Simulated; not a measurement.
CdGaO$_{3}$ in space group P4mm (No. 99; Ga on 1b, Cd on 1a, O on 2c, O on 1b) under volume change, LDA (plane waves, PAW), shape and atoms relaxed at each volume.

```tsv
V (Å³/atom)	E − E(relaxed) (meV/atom)	P (GPa)
10.613	46.6	15.44
10.963	19.6	9.46
11.313	4.6	4.35
11.663	0.0	0.00
12.013	4.1	-3.68
12.363	15.6	-6.76
12.713	33.2	-9.28
```

Problem. What does a third-order Birch–Murnaghan fit give for V₀, B₀ and B′?

Solution. V₀ = 11.66 Å³/atom, B₀ = 132 GPa, B′ = 4.6.

The start of the workflow was typed in or built on a structure type; neither database checked (COD, Materials Project) lists it. Whether it is the stable phase at ambient conditions was not checked. The LDA relaxation kept the symmetry of its start; whether a distortion lowers the energy is not shown. The cell is a hypothetical tetragonal perovskite of the PbTiO$_{3}$ type. It holds an odd number of electrons; no magnetic moments were set.

Potentials: the earlier of the program's two PAW sets. The files were generated under PBE; for other functionals the program regenerates the frozen cores, and for LDA and PBEsol the local potential too.
